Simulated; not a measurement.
SiC in space group P6_222 (No. 180; Si on 3d, C on 3c) under volume change, DFT-PBEsol with PAW potentials, shape and atoms relaxed at each volume.

```csv
V (Å³/atom),E − E(relaxed) (meV/atom),P (GPa),gap on the k-mesh (eV)
8.680,64.6,26.05,0.59
8.966,27.3,16.06,0.66
9.252,6.5,7.43,0.71
9.539,0.0,-0.01,0.77
9.825,5.9,-6.44,0.81
10.111,22.4,-11.97,0.85
10.397,48.2,-16.73,0.89
```

### Question
What does a third-order Birch–Murnaghan fit give for V₀, B₀ and B′?

### Answer
V₀ = 9.54 Å³/atom, B₀ = 230 GPa, B′ = 3.9.

### Question
How does the gap respond to pressure near equilibrium?

### Answer
dE_g/d ln V ≈ 1.6 eV, so dE_g/dP = −(dE_g/d ln V)/B₀ ≈ -7.1 meV/GPa (for the gap sampled on this mesh).

The start of the workflow was typed in or built on a structure type; neither database checked (COD, Materials Project) lists it. It is not the phase usual at ambient conditions (space group No. 186, 216). The PBEsol relaxation kept the symmetry of its start; phonons on a q-mesh show no instability. Its formation energy is positive at this level, so this hypothetical phase is at best metastable.

Potentials: the later of the program's two PAW sets.
